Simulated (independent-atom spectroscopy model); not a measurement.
## X-ray reflectivity of LiF / InP

Model calculation of the specular X-ray reflectivity by Parratt recursion with Névot-Croce roughness and Henke factors; no beam divergence or background; θ is the grazing angle of incidence, not 2θ. Photon energy 10000 eV; layers from the top.

```
layer  density (g/cm³)  thickness (nm)  roughness of its top (nm)
  LiF             2.34            6.39                        0.2
  InP             4.81       substrate                       0.18
```

(θ (°), log₁₀ R): (0.100, -0.01), (0.150, -0.02), (0.200, -0.05), (0.250, -0.71), (0.300, -2.12), (0.350, -3.19), (0.400, -2.69), (0.450, -2.52), (0.500, -2.51), (0.550, -2.59), (0.600, -2.73), (0.650, -2.94), (0.700, -3.21), (0.750, -3.60), (0.800, -4.20), (0.850, -5.76), (0.900, -4.81), (0.950, -4.22), (1.000, -3.99), (1.050, -3.90), (1.100, -3.90), (1.150, -3.97), (1.200, -4.11), (1.250, -4.33), (1.300, -4.66), (1.350, -5.22), (1.400, -6.81), (1.450, -5.71), (1.500, -5.10), (1.550, -4.84), (1.600, -4.72), (1.650, -4.69), (1.700, -4.73), (1.750, -4.85), (1.800, -5.04), (1.850, -5.35), (1.900, -5.87), (1.950, -7.26), (2.000, -6.44), (2.050, -5.78)

The reflectivity stays below one half from 0.25° on. Away from its ends the grid shows 4 minima deeper than 0.02 in log₁₀ R, and log₁₀ R is -5.8 at 2.05°.
